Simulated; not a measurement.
InP (zinc blende, F-43m) at seven volumes, plane-wave PAW PBEsol, scaled uniformly. One row is withheld.

| V (Å³/atom) | P (GPa) | gap on the k-mesh (eV) |
|---|---|---|
| 23.104 | 7.83 | 1.07 |
| 23.866 | 4.77 | 0.90 |
| 24.628 | 2.18 | 0.73 |
| 25.389 | 0.00 | 0.57 |
| 26.151 | -1.85 | 0.41 |
| 26.913 | ? | ? |
| 27.674 | -4.71 | 0.11 |

Problem. Fit the shown pressures and predict the withheld one.

Solution. P = (3/2)B₀(x^(7/2) − x^(5/2))[1 + (3/4)(B′ − 4)(x − 1)] with x = (V₀/V)^(2/3). Least squares on the six rows gives V₀ = 25.389 Å³/atom, B₀ = 66.7 GPa, B′ = 4.63. At V = 26.913, x = 0.9619 and P = -3.40 GPa. The run itself gave -3.40 GPa.

Problem. Do the same for the gap.

Solution. A parabola in y = ln(V/V₀) gives E_g = 0.57 + (-5.3)y + (0)y² eV; at y = 0.0583 that is 0.26 eV. The run gave 0.26 eV.

Symmetry was held in the PBEsol relaxation. Spin–orbit coupling is left out wherever it is not named.

Potentials: the later of the program's two PAW sets.
